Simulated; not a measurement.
CuSn, DFT, PBEsol, all-electron PAW with datasets made for the crystal, scalar-relativistic, run on 1 thread of Arm Neoverse V1 on a shared host.

The cell comes from COD entry 9008892, which wasn't checked; take it as a given geometry. The listed cell was then made from it by scaling, straining or moving an atom.

Command: `dft run input.yaml --threads 1 --pin off --max-ram 4096MiB --backend cpu --events-out ev --progress --plain --runs-dir out`

```yaml
crystal:
  lattice:
    - [4.2319015561, 0.0, 0.0]
    - [-2.1159507781, 3.664934254, 0.0]
    - [0.0, 0.0, 5.086]
  atoms:
    - { symbol: Cu, position: [0.0, 0.0, 0.0] }
    - { symbol: Cu, position: [0.0, 0.0, 0.5] }
    - { symbol: Sn, position: [0.3333333333, 0.6666666667, 0.25] }
    - { symbol: Sn, position: [0.6666666667, 0.3333333333, 0.75] }
kpoints:
  mp_grid: { grid: [11, 11, 8] }
scf:
  occupations: { method: fermi_dirac, width: 0.08 }
hamiltonian:
  xc: pbesol
  pseudopotentials: { kind: all_electron, datasets: crystal }
output:
  forces: true
  stress: true
  eigenvalues: true
  efg: { contact_densities: true }
```

**Question.** How large is the problem that the program sets up?

**Answer.** 80 irreducible k-points, 823 plane waves at Γ, 30 bands.

**Question.** About how long does it take, and how much memory does it use?

**Answer.** 35 s of wall time for 11 SCF iterations, with a peak of 0.83 GiB. Times on shared machines scatter by tens of per cent.

**Question.** And the same cell and mesh by PAW (frozen-core files), asked for forces, stress, eigenvalues, efg, write_density, write_potential, elf, on the same hardware?

**Answer.** 26 s, peak memory 0.53 GiB.
